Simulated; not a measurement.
Y$_{2}$F$_{2}$N:
```
CELL_PARAMETERS angstrom
      3.46342     0.00000     0.00000
     -1.73171     2.99941     0.00000
      0.00000     0.00000    37.00000
ATOMIC_POSITIONS crystal
  F  0.33333 0.66667 0.43023
  Y  0.66667 0.33333 0.46403
  N  0.00000 0.00000 0.50000
  Y  0.33333 0.66667 0.53597
  F  0.66667 0.33333 0.56977
```
The layer is periodic in x and y and isolated along z.

Relaxed with PBE.

### Question
All from plane-wave PAW PBE, unless another level is named. Give the electronic character.

### Answer
metallic.

### Question
What about the work function?

### Answer
3.10 eV.

### Question
Predict the gap with spin–orbit coupling.

### Answer
none.

Space group P-3m1 (M2XT2 MXene (fcc sites)-type). The layer was typed in or built on a layer type; whether it exists free-standing was not checked. The PBE relaxation kept the symmetry of its start; its stability against distortions is not shown here. The workflow began spin-polarised and lost its moments. Scalar-relativistic: spin–orbit coupling is off unless named, which matters more the heavier the elements.

Potentials: the later of the program's two PAW sets.
